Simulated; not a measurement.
Q: VSi₂ in space group P6_422 (No. 181; V on 3c, Si on 6i) is relaxed with DFT-r²SCAN with PAW potentials. What lattice parameters of the conventional cell result?

A: a = 4.530 Å, c = 6.326 Å.

Q: Give the free coordinates with the occupied sites.

A: In one choice of origin and axes:

```
atom  site  symmetry       x       y       z
----  ----  --------  ------  ------  ------
V       3c       222  0.5000  0.0000  0.0000
Si      6i       ..2  0.1625  0.3250  0.0000
```

Q: Is it a metal or does it have a gap at this level?

A: No gap at this level.

The workflow started from a Materials Project entry (that database holds measured and hypothetical structures alike); the Crystallography Open Database files this formula in space group No. 181, but the cells were not matched. Its standing as an ambient phase is unchecked. Symmetry was held in the r²SCAN relaxation; whether a distortion lowers the energy is not shown. The workflow began spin-polarised and lost its moments.

Potentials: the later of the program's two PAW sets.
